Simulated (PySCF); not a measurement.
## C2H5Zn (SMILES C[CH2][Zn], multiplicity 2): properties at several levels of theory

**Molecular properties.** Dipole moment: 0.68 D (PBE/def2-TZVPD, PySCF) [1]. Dipole moment: 0.47 D (PBE0/def2-TZVPD, PySCF) [1]. Dipole moment: 0.64 D (ωB97X/def2-TZVPD, PySCF) [1]. Mean static polarisability: 74.3 bohr³ (PBE/def2-TZVPD, PySCF) [1]. Mean static polarisability: 73.7 bohr³ (PBE0/def2-TZVPD, PySCF) [1]. Mean static polarisability: 74.1 bohr³ (ωB97X/def2-TZVPD, PySCF) [1].

[1] gas phase, geometry B3LYP-D3(BJ)/def2-SVP.

Levels differ between rows, so values are not all on one footing.
